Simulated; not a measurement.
A run. Input:

Input:
```yaml
crystal:
  lattice:
    - [0.0, 2.600352, 2.600352]
    - [2.600352, 0.0, 2.600352]
    - [2.600352, 2.600352, 0.0]
  atoms:
    - { symbol: N, position: [0.75, 0.75, 0.75] }
    - { symbol: Y, position: [0.0, 0.0, 0.0] }
kpoints:
  mp_grid: { grid: [8, 8, 8] }
basis: { xc_grid: 2 }
hamiltonian:
  xc: pbesol
  pseudopotentials: { kind: paw }
scf:
  occupations: { method: gaussian, width: 0.05 }
relax:
  f_tol: 0.02
  max_steps: 150
  cell: {}
output: { eigenvalues: true }
```

Output (shortened):

```
Pseudopotential: N, paw, valence charge 5
Pseudopotential: Y, paw, valence charge 11
Functional definition: PBEsol
Crystal: 2 atoms, lattice volume = 35.166 Å³
Basis set: ecut = 420 eV, 701 PW (Γ), exchange–correlation on 50×50×50 points (8 copies of the dense FFT grid, shifted against one another)
Bands: 12, of which v1, the nominal top of the filled ones, is band 8 counted from 1 (7 counted from 0)
Symmetry: 24 space group operations
Space group: F-43m (ITA 216), of the structure as read, at distance tolerance 3.3e-5 Å
k-points: 29 of 512 (time reversal used)
SCF iter   1: F=—  HF=-4176.629333 eV  |F-HF|=—  |Δ(HF+E_count)|=         —  Δρ=1.06e-2  dr2=4.35e-2  ethr=1.77e-3  ⟨swp⟩=5.9  Hψ=1858  notcnv=0
preconditioner: auto → none
SCF iter   2: F=—  HF=-4176.620051 eV  |F-HF|=—  |Δ(HF+E_count)|=   9.28e-3  Δρ=1.68e-3  dr2=8.89e-4  ethr=2.72e-4  ⟨swp⟩=2.0  Hψ=676  notcnv=0
SCF iter   3: F=—  HF=-4176.620041 eV  |F-HF|=—  |Δ(HF+E_count)|=   1.07e-5  Δρ=4.40e-4  dr2=2.54e-5  ethr=5.55e-6  ⟨swp⟩=2.0  Hψ=437  notcnv=0
SCF iter   4: F=—  HF=-4176.620077 eV  |F-HF|=—  |Δ(HF+E_count)|=   3.59e-5  Δρ=4.73e-5  dr2=5.32e-7  ethr=1.59e-7  ⟨swp⟩=2.7  Hψ=547  notcnv=0
iter 5 did not close the SCF: its close was put off for the readings that it lacked (scf_convergence_deferred on its scf_iter line)
SCF iter   5: F=-4176.620077 eV  HF=-4176.620077 eV  |F-HF|=3.93e-9  |Δ(HF+E_count)|=   4.58e-7  Δρ=9.14e-6  dr2=2.73e-8  ethr=3.33e-9  ⟨swp⟩=2.8  Hψ=594  notcnv=0
SCF iter   6: F=-4176.620077 eV  HF=-4176.620077 eV  |F-HF|=1.86e-10  |Δ(HF+E_count)|=   2.42e-9  Δρ=7.72e-7  dr2=2.54e-10  ethr=1.70e-10  ⟨swp⟩=2.1  Hψ=1120  notcnv=0
SCF 1 converged in 6 iterations: F = -4176.620077 eV  dr2 = 2.54e-10
relax step   1: F+E_penalty+E_count = -4176.62007698 eV  Δ(F+E_penalty+E_count) = +0.000e0 eV  max|allowed force component| = 2.405e-16 eV/Å  Δτ_max = 0.0000 Å  P = +1.791 GPa  Ω = 35.166 Å³  (6 SCF iters, dr2 threshold 1.00e-7 eV, accepted)
Crystal: 2 atoms, lattice volume = 35.887 Å³
Basis set: ecut = 420 eV, 725 PW (Γ), exchange–correlation on 50×50×50 points (8 copies of the dense FFT grid, shifted against one another)
iter 1 solved again at ethr=2.40e-5 eV; its pass at ethr=3.10e-3 eV (dr2=3.85e-3 eV) is discarded
SCF iter   1: F=—  HF=-4176.621898 eV  |F-HF|=—  |Δ(HF+E_count)|=         —  Δρ=2.87e-3  dr2=3.77e-3  ethr=2.40e-5  ⟨swp⟩=1.0  Hψ=2435  notcnv=0
preconditioner: auto → none
SCF iter   2: F=—  HF=-4176.621189 eV  |F-HF|=—  |Δ(HF+E_count)|=   7.08e-4  Δρ=5.95e-4  dr2=1.59e-4  ethr=2.35e-5  ⟨swp⟩=2.1  Hψ=419  notcnv=0
SCF iter   3: F=—  HF=-4176.621188 eV  |F-HF|=—  |Δ(HF+E_count)|=   9.96e-7  Δρ=1.64e-4  dr2=6.59e-6  ethr=9.92e-7  ⟨swp⟩=2.1  Hψ=429  notcnv=0
iter 4 did not close the SCF: its close was put off for the readings that it lacked (scf_convergence_deferred on its scf_iter line)
SCF iter   4: F=-4176.621191 eV  HF=-4176.621191 eV  |F-HF|=7.57e-9  |Δ(HF+E_count)|=   2.70e-6  Δρ=8.19e-6  dr2=9.12e-9  ethr=4.12e-8  ⟨swp⟩=2.5  Hψ=595  notcnv=0
iter 5 did not close the SCF: its close was put off for the readings that it lacked (scf_convergence_deferred on its scf_iter line)
SCF iter   5: F=-4176.621191 eV  HF=-4176.621191 eV  |F-HF|=1.53e-10  |Δ(HF+E_count)|=   9.19e-9  Δρ=9.93e-7  dr2=3.26e-10  ethr=5.70e-11  ⟨swp⟩=2.0  Hψ=573  notcnv=0
SCF iter   6: F=-4176.621191 eV  HF=-4176.621191 eV  |F-HF|=6.37e-12  |Δ(HF+E_count)|=  4.91e-11  Δρ=2.13e-7  dr2=1.44e-11  ethr=2.04e-12  ⟨swp⟩=1.0  Hψ=1044  notcnv=0
SCF 2 converged in 6 iterations: F = -4176.621191 eV  dr2 = 1.44e-11
relax step   2: F+E_penalty+E_count = -4176.62119084 eV  Δ(F+E_penalty+E_count) = -1.114e-3 eV  max|allowed force component| = 1.295e-16 eV/Å  Δτ_max = 0.0000 Å  P = -0.728 GPa  Ω = 35.887 Å³  energy of the carried Pulay correction = -1.190e-3 eV  (6 SCF …
Crystal: 2 atoms, lattice volume = 35.676 Å³
iter 1 solved again at ethr=2.07e-6 eV; its pass at ethr=3.10e-3 eV (dr2=3.31e-4 eV) is discarded
SCF iter   1: F=—  HF=-4176.622080 eV  |F-HF|=—  |Δ(HF+E_count)|=         —  Δρ=8.22e-4  dr2=3.07e-4  ethr=2.07e-6  ⟨swp⟩=1.0  Hψ=2173  notcnv=0
preconditioner: auto → none
SCF iter   2: F=—  HF=-4176.622021 eV  |F-HF|=—  |Δ(HF+E_count)|=   5.84e-5  Δρ=1.71e-4  dr2=1.30e-5  ethr=1.92e-6  ⟨swp⟩=2.1  Hψ=419  notcnv=0
SCF iter   3: F=—  HF=-4176.622028 eV  |F-HF|=—  |Δ(HF+E_count)|=   6.85e-6  Δρ=4.70e-5  dr2=5.45e-7  ethr=8.11e-8  ⟨swp⟩=2.1  Hψ=425  notcnv=0
iter 4 did not close the SCF: its close was put off for the readings that it lacked (scf_convergence_deferred on its scf_iter line)
SCF iter   4: F=-4176.622028 eV  HF=-4176.622028 eV  |F-HF|=8.04e-10  |Δ(HF+E_count)|=   2.08e-7  Δρ=2.43e-6  dr2=1.02e-9  ethr=3.41e-9  ⟨swp⟩=2.4  Hψ=584  notcnv=0
iter 5 did not close the SCF: its close was put off for the readings that it lacked (scf_convergence_deferred on its scf_iter line)
SCF iter   5: F=-4176.622028 eV  HF=-4176.622028 eV  |F-HF|=6.37e-12  |Δ(HF+E_count)|=   1.01e-9  Δρ=4.17e-7  dr2=3.86e-11  ethr=6.38e-12  ⟨swp⟩=3.0  Hψ=581  notcnv=0
SCF iter   6: F=-4176.622028 eV  HF=-4176.622028 eV  |F-HF|=0.00e0  |Δ(HF+E_count)|=  8.19e-12  Δρ=4.57e-8  dr2=4.58e-13  ethr=1.00e-12  ⟨swp⟩=1.0  Hψ=945  notcnv=0
SCF 3 converged in 6 iterations: F = -4176.622028 eV  dr2 = 4.58e-13
relax step   3: F+E_penalty+E_count = -4176.62202819 eV  Δ(F+E_penalty+E_count) = -8.373e-4 eV  max|allowed force component| = 1.527e-16 eV/Å  Δτ_max = 0.0000 Å  P = -0.014 GPa  Ω = 35.676 Å³  energy of the carried Pulay correction = -8.437e-4 eV  (6 SCF …
Crystal: 2 atoms, lattice volume = 35.676 Å³
iter 1 solved again at ethr=1.73e-7 eV; its pass at ethr=3.10e-3 eV (dr2=2.77e-5 eV) is discarded
SCF iter   1: F=—  HF=-4176.623062 eV  |F-HF|=—  |Δ(HF+E_count)|=         —  Δρ=7.23e-5  dr2=3.21e-7  ethr=1.73e-7  ⟨swp⟩=3.2  Hψ=2828  notcnv=0
preconditioner: auto → none
SCF iter   2: F=—  HF=-4176.623067 eV  |F-HF|=—  |Δ(HF+E_count)|=   5.54e-6  Δρ=3.34e-5  dr2=4.49e-8  ethr=2.00e-9  ⟨swp⟩=2.1  Hψ=467  notcnv=0
SCF iter   3: F=—  HF=-4176.623067 eV  |F-HF|=—  |Δ(HF+E_count)|=   1.60e-7  Δρ=5.23e-6  dr2=1.15e-9  ethr=2.81e-10  ⟨swp⟩=2.0  Hψ=464  notcnv=0
iter 4 did not close the SCF: its close was put off for the readings that it lacked (scf_convergence_deferred on its scf_iter line)
SCF iter   4: F=-4176.623067 eV  HF=-4176.623067 eV  |F-HF|=1.36e-11  |Δ(HF+E_count)|=   4.85e-9  Δρ=3.72e-7  dr2=1.92e-11  ethr=7.21e-12  ⟨swp⟩=2.0  Hψ=464  notcnv=0
iter 5 did not close the SCF: its close was put off for the readings that it lacked (scf_convergence_deferred on its scf_iter line)
SCF iter   5: F=-4176.623067 eV  HF=-4176.623067 eV  |F-HF|=0.00e0  |Δ(HF+E_count)|=  1.64e-11  Δρ=6.20e-8  dr2=8.22e-13  ethr=1.00e-12  ⟨swp⟩=1.0  Hψ=348  notcnv=0
SCF iter   6: F=-4176.623067 eV  HF=-4176.623067 eV  |F-HF|=0.00e0  |Δ(HF+E_count)|=    0.00e0  Δρ=7.93e-9  dr2=1.16e-14  ethr=1.00e-12  ⟨swp⟩=3.2  Hψ=1284  notcnv=0
SCF 4 converged in 6 iterations: F = -4176.623067 eV  dr2 = 1.16e-14
relax step   4: F+E_penalty+E_count = -4176.62306736 eV  Δ(F+E_penalty+E_count) = -1.039e-3 eV  max|allowed force component| = 1.249e-16 eV/Å  Δτ_max = 0.0000 Å  P = +0.027 GPa  Ω = 35.676 Å³  stress off target by 2.71e-2 GPa  SCF on the basis re-selected at …
basis re-selected at this cell: Δ(F+E_penalty+E_count) = -1.039e-3 eV, ΔP = +0.041 GPa vs the last step
the relaxation is at rest under the 24 symmetry operations that the run kept from its start: a minimum is not shown …
SCF converged after 6 iterations
Free energy (F): -4176.623067 eV
Harris-Foulkes:  -4176.623067 eV  (|F-HF|=0.00e0)
Internal energy: -4176.623067 eV  (E = F + TS)
E sigma→0 (E₀):  -4176.623067 eV
Fermi energy:    9.572182 eV
--- Per-component energies (eV) ---
  E_band       = -94.227969
  E_kinetic    = 436.853879
  E_local      = -798.844487  (includes V_loc(G=0)·N_el)
  E_nonlocal   = 97.370766
  E_hartree    = 260.034025
  E_xc         = -232.760136
  E_vxc        = -276.179450  (∫ρ·V_xc dr)
  E_paw        = -2895.651268  (= ΣΔE_a)
  E_vpaw       = -73.496816  (= ΣTr[D̂ρ^β])
  E_aug_tail   = 0.000089  (compensation charges beyond the density's cutoff)
  E_ewald      = -1043.802807
  E_core_change = 0.176872  (= ΣΔE_core)
  E_smearing   =  0.000000  (= −TS)
  E_closure    =  0.000000  (closes the sum)
  Σ components = -4176.623067   (vs F -4176.623067, Δ=0.00e0)
  [band-id]    e_kinetic+e_local+e_nonlocal+2·e_hartree+e_vxc+e_vpaw+e_augmentation_tail = -94.227968   (vs E_band -94.227969, Δ=3.43e-7)
--- Forces (eV/Å), atoms counted from 1 ---
  atom   1  N      0.00000000     0.00000000     0.00000000
  atom   2  Y      0.00000000     0.00000000     0.00000000
  max |Σ_I F_I| component: 1.11e-16 eV/Å
--- Stress (GPa, compression-positive) ---
        0.027128       0.000000       0.000000
        0.000000       0.027128       0.000000
        0.000000       0.000000       0.027128
  P = ⅓ Tr σ = 0.0271 GPa (0.271 kbar)
--- Band table (eV; the first three rows and the last of 29) ---
  k-point 0: bands = ["-31.5118", "-11.4137", "-11.4137", "-11.4137", "-3.2967", "6.9166", "6.9166", "6.9166", "10.5869", "14.0672", "14.0672", "17.2648"]
  k-point 1: bands = ["-31.5029", "-11.5339", "-11.4266", "-11.4266", "-3.1467", "6.6839", "7.0116", "7.0116", "11.2843", "13.8249", "13.8249", "16.9092"]
  k-point 2: bands = ["-31.4815", "-11.8067", "-11.4574", "-11.4574", "-2.8258", "6.5196", "7.2175", "7.2175", "12.5109", "13.6309", "13.6309", "16.3553"]
  k-point 28: bands = ["-31.4307", "-12.0532", "-11.7714", "-11.6448", "-2.1605", "6.8258", "7.4531", "8.5553", "10.6974", "13.0486", "15.2311", "16.3376"]
--- Relaxed structure (3 steps of the walk, 3 accepted, 1 SCFs on fresh bases) ---
  F+E_penalty+E_count = -4176.62306736 eV   max|allowed force component| = 1.249e-16 eV/Å   (the final SCF, on the basis selected at the relaxed cell)
  cell:  # Å, volume = 35.6759 Å³
    - [0.0, 2.6128527192708266, 2.6128527192708266]
    - [2.6128527192708266, 0.0, 2.6128527192708266]
    - [2.6128527192708266, 2.6128527192708266, 0.0]
  atoms:
    - { symbol: N, position: [0.75, 0.75, 0.75] }
    - { symbol: Y, position: [0.0, 0.0, 0.0] }
```

Cost: very roughly 6 core-seconds on shared cores.

A made-up cell: these elements were put on the sites of a structure type; the Crystallography Open Database copy checked does not list it. COD files the formula under space group No. 225, so this cell is another polymorph or a model. Its standing as an ambient phase is unchecked. The PBEsol relaxation kept the symmetry of its start; whether a distortion lowers the energy is not shown. No spin polarisation was allowed. Scalar-relativistic: spin–orbit coupling is off unless named, which matters more the heavier the elements.

Potentials: the later of the program's two PAW sets.

The program is a plane-wave DFT code.
